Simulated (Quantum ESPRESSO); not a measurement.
# Quadrupole interaction in BaSrO4 (changed cell)

```xyz
6
Lattice="3.7327 0.0000 0.0000 0.0000 3.7327 0.0000 0.0000 0.0000 6.8690" Properties=species:S:1:pos:R:3 pbc="T T T"
Ba     0.0000     0.0000     0.0000
O      0.0000     0.0000     2.6881
O      1.8663     1.8663     0.7507
Sr     1.8663     1.8663     3.4345
O      1.8663     1.8663     6.1182
O      0.0000     0.0000     4.1809
```
The cell was made here from a computed Materials Project entry: one of 2 Sr replaced by Ba, cell and atoms relaxed (PBE without dispersion, pw.x of a modified build of Quantum ESPRESSO, symmetry kept). The parent is SrO2 in I4/mmm; whether this form has been observed was not checked. The swapped cell is a model, not a known phase. Stability against distortions was not tested.

Convention: |Vzz| is the largest principal value, η_Q = (Vxx − Vyy)/Vzz, |C_Q| = |eQVzz/h|. Cores are frozen. Against all-electron runs on small test molecules, this scheme's |Vzz| missed by −2 to +6 % on O. Ba, Sr had no test against all-electron runs. Spin–orbit coupling is left out, a limit on Ba. Static lattice: thermal averaging is not included.

Quadrupole moments taken as inputs (sizes, barn, from the tables of PySCF and pymatgen): ¹³⁷Ba 0.245, ¹⁷O 0.0256, ⁸⁷Sr 0.305.

Problem. What do the calculations give at each independent site (field gradients by PBE PAW (JTH datasets; density from pw.x of Quantum ESPRESSO, gradients reconstructed from it by a script), 22.5 Ha, k-mesh 6×6×4 through Γ)?

Solution. 
| site | site symmetry | Vzz (10²¹ V/m²) | η_Q | ∣C_Q∣ (MHz) |
|---|---|---|---|---|
| Ba (atom 1) | 4/mmm | 1.55 | 0.00 | 9.19 (¹³⁷Ba) |
| O1 (atoms 2, 6) | 4mm | 28.99 | 0.00 | 17.9 (¹⁷O) |
| O2 (atoms 3, 5) | 4mm | 30.06 | 0.00 | 18.6 (¹⁷O) |
| Sr (atom 4) | 4/mmm | -0.51 | 0.00 | 3.73 (⁸⁷Sr) |
